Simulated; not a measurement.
The cell whose phonons are given is a generated cell of Ge: the first start was made by placing the elements on the sites of a structure type, and the end was not matched to a known phase here, so it may be hypothetical. Known forms of Ge include space group No. 227.

Phonons of a relaxed structure of Ge by density-functional perturbation theory (low response-accuracy setting, no LO–TO term) at Γ and zone-boundary points with q components 0 or ½ of the primitive reciprocal vectors. The numbers are results of PBE (plane waves to 420 eV, PAW, scalar-relativistic), not measurements. Γ-centred k-mesh 18×18×18, Fermi–Dirac smearing 0.05 eV. The values are rounded to 5 cm⁻¹; in metals and narrow-gap cells they move by 10 % and more with mesh and smearing.

```yaml
crystal:
  lattice:
    - [2.71224, 0.00000, 0.00000]
    - [0.00000, 2.71224, 0.00000]
    - [0.00000, 0.00000, 2.71224]
  atoms:
    - { symbol: Ge, position: [0.00000, 0.00000, 0.00000] }
```

Space group Pm-3m (No. 221), simple cubic type.

| q | wavenumbers (cm⁻¹; i marks imaginary) |
|---|---|
| Γ | 0 (×3) |
| X (½, 0, 0) | 0 (×2), 155 |
| M (½, ½, 0) | 55, 150 (×2) |
| R (½, ½, ½) | 140 (×3) |

No clear instability shows at these points (nothing beyond 15i cm⁻¹, the threshold used here), but the two modes at X lie so close to zero that this one mesh and smearing can't settle whether they are real or imaginary. Other wavevectors were not sampled, so this does not prove stability.

No spin polarisation in the result.
